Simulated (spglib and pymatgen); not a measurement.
NaHO in Cmcm

```cif
data_H4Na4O4
_chemical_formula_sum 'Na4 H4 O4'
_space_group_name_H-M_alt 'Cmcm'
_space_group_IT_number 63
_space_group_name_Hall '-C 2c 2'
_cell_length_a 3.36859
_cell_length_b 10.90252
_cell_length_c 3.35314
_cell_angle_alpha 90.000
_cell_angle_beta 90.000
_cell_angle_gamma 90.000
loop_
_atom_site_label
_atom_site_type_symbol
_atom_site_symmetry_multiplicity
_atom_site_Wyckoff_symbol
_atom_site_fract_x
_atom_site_fract_y
_atom_site_fract_z
_atom_site_occupancy
Na1 Na 4 c 0.00000 0.66069 0.25000 1
H1 H 4 c 0.00000 0.04196 0.75000 1
O1 O 4 c 0.00000 0.13047 0.75000 1
```

Question: What layers does a cut along (110) meet, and what is the surface unit cell?

Answer: Surface mesh 3.353 Å × 5.706 Å, angle 90.0°, area 19.13 Å². The stacking repeats (up to a lateral shift) every 3.218 Å. Layers (atoms within 0.1 Å grouped), per mesh:

```json
[
 {"layer": "1", "height (Å)": "0.00", "atoms": "Na", "gap to next (Å)": "0.67"},
 {"layer": "2", "height (Å)": "0.67", "atoms": "O", "gap to next (Å)": "0.28"},
 {"layer": "3", "height (Å)": "0.96", "atoms": "H", "gap to next (Å)": "0.27"},
 {"layer": "4", "height (Å)": "1.23", "atoms": "H", "gap to next (Å)": "0.28"},
 {"layer": "5", "height (Å)": "1.51", "atoms": "O", "gap to next (Å)": "0.67"},
 {"layer": "6", "height (Å)": "2.18", "atoms": "Na", "gap to next (Å)": "1.03"}
]
```

The structure is the DFT-relaxed one (GGA, GGA+U or r2SCAN) of Materials Project entry mp-23891. By spglib and pymatgen, symprec 0.01 Å.
